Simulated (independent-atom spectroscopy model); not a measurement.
Model calculation of the refractive index n = 1 − δ + i β from Henke atomic scattering factors, independent atoms; the tables cover 30 eV to 30 keV.

The intended calculation: Gd₂MgIrO₆, density 8.608 g/cm³, photon energy 1740 eV.

**Question.** This was typed. What does the program do?

```yaml
formula: Gd2MgIrO6
density: -8.608   # g/cm3
photon_energy: 1740   # eV
```

**Answer.** It refuses the input: density must be positive. The density has a minus sign. The sound input gives δ = 3.841e-04 and β = 1.531e-04.
